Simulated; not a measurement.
With PBE (plane waves, PAW), LaGa₂ in the hexagonal phase (P6/mmm; La on 1a, Ga on 2d) relaxes to a = 4.332 Å, c = 4.459 Å. Its formation energy from the elements is -702 meV/atom, with no fitted shifts.

Electronic character: metallic (no gap). Gap from PBE with spin–orbit coupling: none (metallic).

The bulk modulus is 648 kbar. The relaxed-ion elastic constants in GPa are C11 = 149, C12 = 36.1, C13 = 33.8, C33 = 98.4, C44 = 52.7. The elastic constants imply a Debye temperature near 322 K. The highest mode at Γ lies at 238 cm⁻¹. Bader charges are La +1.34, Ga -0.67 e.

The workflow started from a Materials Project entry (that database holds measured and hypothetical structures alike); the Crystallography Open Database files this formula in space group No. 191, but the cells were not matched. Its standing as an ambient phase is unchecked. The PBE relaxation kept the symmetry of its start; of distortions, only those at the zone centre were tested. As this level gives no gap, shear constants depend on the k-mesh and smearing (Fermi–Dirac, 0.1 eV here). As this level gives no gap, phonon frequencies hold no LO–TO term and depend on the k-mesh and smearing (Fermi–Dirac, 0.1 eV here). Axis ratios of metals converge slowly with the k-mesh, so a and c are less sure than the volume. The references are the lowest solids computed at this level, not always the standard phases. Spin–orbit coupling is left out wherever it is not named.

Potentials: the later of the program's two PAW sets.
